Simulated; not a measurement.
Here is the system:

SnSe (space group Cmcm)

```xyz
4
Lattice="2.1234 -5.8949 0.0000 2.1234 5.8949 0.0000 0.0000 0.0000 4.2267" Properties=species:S:1:pos:R:3 pbc="T T T"
Sn     2.1234     4.4175     3.1700
Sn     2.1234    -4.4175     1.0567
Se     2.1234     1.7147     3.1700
Se     2.1234    -1.7147     1.0567
```

Equation-of-state scan: isotropic scaling of the cell above, V₀ being its volume. The atoms relax within the cell's symmetry.

Level of theory: r2SCAN+rVV10 (plane waves to 500 eV, PAW, scalar-relativistic). k mesh 8×8×8 (Γ-centred), Fermi-Dirac smearing 0.05 eV. E stands for the smeared free energy. Stress and pressure are positive under compression. With the shape held, the modulus is that of even scaling; a crystal free to change shape is softer. SnSe was relaxed with its symmetry unable to fall. This is one of several known forms of SnSe; the measured ambient cells at hand have space group No. 62. ΔE is measured from the relaxed starting cell.

The scan covers V/V₀ from 0.940 to 1.060 in 9 points.

Task: What is ΔE at V/V₀ = 1.060?

Result: 10.1 meV/atom.

Task: What is ΔE at V/V₀ = 0.940?

Result: 13.1 meV/atom.

Task: What pressure does the cell carry at V/V₀ = 0.940?

Result: 2.82 GPa.

(Under strain, the slope of the energy per volume gives the stress and its curvature an elastic modulus.)
